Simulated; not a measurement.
GeS, first-principles data

GeS:
```cif
data_Ge2S2
_chemical_formula_sum 'Ge2 S2'
_space_group_name_H-M_alt 'P 1'
_space_group_IT_number 1
_cell_length_a 3.75091
_cell_length_b 3.75091
_cell_length_c 6.67171
_cell_angle_alpha 90.000
_cell_angle_beta 90.000
_cell_angle_gamma 120.000
loop_
_space_group_symop_operation_xyz
  'x, y, z'
loop_
_atom_site_label
_atom_site_type_symbol
_atom_site_fract_x
_atom_site_fract_y
_atom_site_fract_z
_atom_site_occupancy
Ge1 Ge 0.00000 0.00000 0.00000 1
Ge2 Ge 0.00000 0.00000 0.50000 1
S1 S 0.33333 0.66667 0.25000 1
S2 S 0.66667 0.33333 0.75000 1
```

Space group P6_3/mmc (No. 194), NiAs type; conventional cell a = b = 3.751 Å, c = 6.672 Å, α = β = 90.00°, γ = 120.00°.

Method: the unnamed program at the HSE06 level (PAW). Geometry: relaxed at this level of theory. Other levels are named where they apply.

Cell and energy:

```
Item                 Result
---------------  ----------
Volume per atom    20.32 Å³
Density          4.28 g/cm³
```

Electronic structure:

```
Quantity                                                                                   Result
--------------------  ---------------------------------------------------------------------------
Electronic character  no gap, with almost no states at the Fermi level (zero-gap or semimetallic)
```

Mechanics:

```
Property                              Result
----------------------------------  --------
Bulk modulus (Birch–Murnaghan fit)  59.5 GPa
Pressure derivative B′                   2.2
```

Charges:

```
Item                         Value
-------------  -------------------
Bader charges  Ge +0.94, S -0.94 e
```

The cell is a constructed one: a structure type filled with these elements; neither database checked (COD, Materials Project) lists it. COD files the formula under space group No. 62, so this cell is another polymorph or a model. Its standing as an ambient phase is unchecked. The HSE06 relaxation kept the symmetry of its start; whether a distortion lowers the energy is not shown. The hybrid run found no gap, on a coarse k-mesh. Scalar-relativistic: spin–orbit coupling is off unless named, which matters more the heavier the elements.

Potentials: the later of the program's two PAW sets.
